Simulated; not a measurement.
BaZrO3: relaxation

input.yaml:

```yaml
crystal:
  lattice:
    - [4.08205, 0.0, 0.0]
    - [0.0, 4.08205, 0.0]
    - [0.0, 0.0, 4.08205]
  atoms:
    - { symbol: Ba, position: [0.5, 0.5, 0.5] }
    - { symbol: Zr, position: [0.0, 0.0, 0.0] }
    - { symbol: O, position: [0.0, 0.0, 0.5] }
    - { symbol: O, position: [0.5, 0.0, 0.0] }
    - { symbol: O, position: [0.0, 0.5, 0.0] }
  symmetry: { tolerance: 0.0003 }
kpoints:
  mp_grid: { grid: [6, 6, 6], shift: [0, 0, 0] }
magnetization:
  spin_polarized: false
scf:
  occupations: { method: fermi_dirac }
  lower_state_search: "off"
hamiltonian:
  pseudopotentials: { kind: paw }
  xc: pbe
basis:
  ecutwfc: 420
  fft_grid_basis: typed
relax:
  max_steps: 80
  cell: { p_target: 0.0 }
  f_tol: 0.03
output:
  forces: true
  stress: true
  eigenvalues: true
  bader: true
  populations: true
  elf: true
  write_potential: true
  volumetric_format: npy
  dos:
    e_range: [-12, 8]
    de: 0.05
    projected: { site_lists: { Ba: [Ba], O: [O], Zr: [Zr] } }
checkpoint:
  read: saved_state
```

Run with:

```bash
dft run input.yaml --threads 2 --pin off --max-ram 2560MiB --backend cpu --events-out ev --progress --plain --runs-dir out
```

Origin of the cell: a known structure type with other elements, at an estimated volume, so it need not be a known compound.

The smearing width isn't typed, so it takes its default of 0.1 eV.

The saved state is a converged single point of the same cell.

Steps («new basis» is an SCF on plane waves selected anew at the same cell):

```json
{"step": "1", "ΔF (meV/atom)": "0.0", "max force component (eV/Å)": "0.000", "P (GPa)": "19.76", "volume (Å³)": "68.02", "SCF iterations": "4", "step was": "accepted"}
{"step": "2", "ΔF (meV/atom)": "-60.7", "max force component (eV/Å)": "0.000", "P (GPa)": "-6.48", "volume (Å³)": "78.44", "SCF iterations": "6", "step was": "accepted"}
{"step": "3", "ΔF (meV/atom)": "-75.9", "max force component (eV/Å)": "0.000", "P (GPa)": "-0.94", "volume (Å³)": "75.58", "SCF iterations": "5", "step was": "accepted"}
{"step": "4", "ΔF (meV/atom)": "-76.4", "max force component (eV/Å)": "0.000", "P (GPa)": "0.06", "volume (Å³)": "75.12", "SCF iterations": "4", "step was": "accepted"}
{"step": "5", "ΔF (meV/atom)": "-76.4", "max force component (eV/Å)": "0.000", "P (GPa)": "0.00", "volume (Å³)": "75.14", "SCF iterations": "4", "step was": "accepted"}
{"step": "6", "ΔF (meV/atom)": "-84.2", "max force component (eV/Å)": "0.000", "P (GPa)": "0.79", "volume (Å³)": "75.14", "SCF iterations": "6", "step was": "new basis"}
{"step": "7", "ΔF (meV/atom)": "-84.2", "max force component (eV/Å)": "0.000", "P (GPa)": "0.06", "volume (Å³)": "75.51", "SCF iterations": "4", "step was": "accepted"}
{"step": "8", "ΔF (meV/atom)": "-84.2", "max force component (eV/Å)": "0.000", "P (GPa)": "0.00", "volume (Å³)": "75.53", "SCF iterations": "4", "step was": "accepted"}
{"step": "9", "ΔF (meV/atom)": "-84.3", "max force component (eV/Å)": "0.000", "P (GPa)": "0.01", "volume (Å³)": "75.53", "SCF iterations": "5", "step was": "new basis"}
```

Before:

Space group Pm-3m (No. 221); the run's cell has a = 4.082 Å, b = 4.082 Å, c = 4.082 Å, α = 90.00°, β = 90.00°, γ = 90.00°. Shortest distances: O–Zr 2.04 Å, Ba–O 2.89 Å, O–O 2.89 Å, Ba–Zr 3.54 Å.

The relaxed structure.

Space group Pm-3m (No. 221); the run's cell has a = 4.227 Å, b = 4.227 Å, c = 4.227 Å, α = 90.00°, β = 90.00°, γ = 90.00°. Shortest distances: O–Zr 2.11 Å, Ba–O 2.99 Å, O–O 2.99 Å.

```xyz
5
Lattice="4.2271 0.0000 0.0000 0.0000 4.2271 0.0000 0.0000 0.0000 4.2271" Properties=species:S:1:pos:R:3 pbc="T T T"
Ba    2.1136    2.1136    2.1136
Zr    0.0000    0.0000    0.0000
O     0.0000    0.0000    2.1136
O     2.1136    0.0000    0.0000
O     0.0000    2.1136    0.0000
```

| Item | Value |
| --- | --- |
| Free energy lowered by | 84.3 meV/atom |
| Volume change | 11.04 % |
| Final pressure | 0.01 GPa |
| Relaxation steps listed | 9 |
| Gap on the mesh | 3.18 eV |

Caveats: the relaxation held the start's symmetry, so the end may be a saddle point.

Time: 29 s on 2 threads of Arm Neoverse V1, with other jobs on the host, peak memory 0.39 GiB, from a saved density.
